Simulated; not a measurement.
An input:

Input:
```yaml
crystal:
  lattice:
    - [2.8716101036, 0.0, 0.0]
    - [-1.4358050518, 2.4868872994, 0.0]
    - [0.0, 0.0, 14.4306909837]
  atoms:
    - { symbol: Ga, position: [0.3333333333, 0.6666666667, 0.75] }
    - { symbol: Ga, position: [0.6666666667, 0.3333333333, 0.25] }
    - { symbol: Mo, position: [0.3333333333, 0.6666666667, 0.095600773] }
    - { symbol: Mo, position: [0.6666666667, 0.3333333333, 0.595600773] }
    - { symbol: Mo, position: [0.6666666667, 0.3333333333, 0.904399227] }
    - { symbol: Mo, position: [0.3333333333, 0.6666666667, 0.404399227] }
    - { symbol: N, position: [0.0, 0.0, 0.0] }
    - { symbol: N, position: [0.0, 0.0, 0.5] }
kpoints:
  mp_grid: { grid: [16, 16, 3] }
basis: { xc_grid: 2 }
hamiltonian:
  xc: pbe
  pseudopotentials: { paw: { folder: ./paw }, kind: paw }
scf:
  occupations: { method: gaussian, width: 0.05 }
relax:
  f_tol: 0.01
  max_steps: 60
  cell: { stress_tol: 0.015 }
output: { eigenvalues: true }
```

Task: How many symmetry operations and irreducible k-points will the run report?

Result: 24 operations, 60 of 768 k-points.

Task: With a cutoff of 420 eV, how many plane waves at Γ?

Result: 2005.

It took very roughly 2.8 core-minutes on shared server cores.

Space group P6_3/mmc. The start of the workflow was typed in or built on a structure type; neither database checked (COD, Materials Project) lists it. Its standing as an ambient phase is unchecked. The cell was relaxed with PBE under the symmetry of its start; whether a distortion lowers the energy is not shown. The run is not spin-polarised.

Potentials: the earlier of the program's two PAW sets.

The program is a plane-wave DFT code.
